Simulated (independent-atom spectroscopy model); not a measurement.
# Microprobe k-ratios of Bi₂PdO₄

Material: Bi₂PdO₄, density 8.895 g/cm³ (from a cell in the Crystallography Open Database). Simulated microprobe data: single-scattering Monte Carlo (8000 tracks, Dirac elastic cross sections, Joy-Luo stopping), k-ratios against notional pure-element standards, absorption on the way out, no fluorescence or Coster-Kronig feeding. H to Be give no line. Absorption of lines under 1 keV comes from tables that are poor there, so their k-ratios are uncertain by tens of per cent; lines near an edge of the matrix are ill-defined too.

Beam 10 keV at normal incidence, take-off angle 40°.

```csv
line,mass share (%),k-ratio,k / mass fraction,escaping fraction,mean depth (nm)
Bi Mα,71.0,0.638,0.90,0.90,99
Pd Lα,18.1,0.163,0.90,0.80,95
O Kα,10.9,0.0626,0.58,0.31,120
```

Run: 0.34 s of CPU time on 1 thread of Intel(R) Xeon(R) Processor @ 2.60GHz (shared host), peak memory 0.87 GiB. The time includes the standards where they had not yet been cached.
